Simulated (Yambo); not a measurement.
G0W0@PBEsol for a free-standing BiSb monolayer (symmetry P3m1, slab cell 14.6 Å high) in Yambo (6×6×1 mesh, 7 Ry block, plasmon pole, screening fixed), without a terminator:

| bands N in G | gap Γ → Γ (eV) | shift of the valence edge (eV) |
|---|---|---|
| 58 | 1.849 | -0.343 |
| 102 | 1.878 | -0.592 |
| 162 | 1.889 | -0.708 |

Q: Extrapolate both columns to infinite N with E(N) = E∞ + A/N, test the form, and compare with the terminator.

A: From two points, E∞ = (N2 E2 − N1 E1)/(N2 − N1). The two largest N give 1.91 eV for the gap and -0.91 eV for the shift; the two smallest give 1.92 eV and -0.92 eV. For the gap the slopes A are -3.9 and -3.0 eV: the form isn't reached, and its limit is uncertain. For the shift the slopes A are 33 and 32 eV: the 1/N form holds. With the Bruneval-Gonze terminator and 162 bands the run gives 1.90 eV and -0.84 eV, 0.01 eV and 0.07 eV from the extrapolated values: the terminator too is an estimate of the remainder. Block, mesh and the bands in W are held fixed.

The standard potentials for Bi, Sb keep a d shell in the valence without the s and p states of that shell. In tests on such compounds this moved G0W0 gaps by up to about 0.9 eV, so absolute quasiparticle energies here are unreliable; differences between settings are what counts.

Spin-orbit coupling is not included.

Geometry relaxed with PBEsol; primitive cell a = b = 4.166 Å, c = 14.600 Å, α = β = 90.00°, γ = 120.00°.

This is a model layer cut from the bulk structure; whether it is stable on its own was not checked.

A shift is the quasiparticle energy of the state minus its PBEsol energy.
